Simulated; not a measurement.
## BaSc₂C₂: computed properties

Method: DFT PBE, scalar-relativistic, plane waves, PAW.

Cutoff 420 eV; k points 10×10×6 on the computed 5-atom cell (Γ-centred); Gaussian smearing, width 0.10 eV; no spin polarisation.

The structure is relaxed at this level of theory with its symmetry kept, and needn't be the ground state of this composition.

Space group P4/mmm (No. 123), tetragonal, a = 4.270 Å, c = 6.064 Å. Ba is surrounded by 8 Sc at 3.71 Å and 8 C at 3.76 Å; Sc has 4 C at 2.28 Å, 4 Sc at 3.02 Å and 4 Ba at 3.71 Å; C has 1 C at 1.58 Å, 4 Sc at 2.28 Å and 4 Ba at 3.76 Å.

- Volume per atom: 22.11 Å³
- Formation energy from the elements' standard states (uncorrected): +0.143 eV/atom
- Kohn–Sham band gap: none (metal)
- Density of states at the Fermi level: 1.9 states/eV per cell
- Orbital (Löwdin) character within 0.5 eV of the Fermi level: Sc 3d 46 %, C 2p 16 %, Sc 4s 9 %, unprojected 23 %

Spin-orbit coupling is left out, which matters for the bands of heavy elements.

The cell was found from a structure generator's guess, not taken from experiment. Löwdin shares on free-atom orbitals overweight diffuse shells.

Wall times with 5 atoms in the input, where recorded: PBE cell relaxation, 62 s; PBE single point, 96 s. They ran on one thread of Intel Xeon Platinum 8488C (Sapphire Rapids). Each time covers all that its run computed. The hosts were shared with other jobs. The program was a development build.
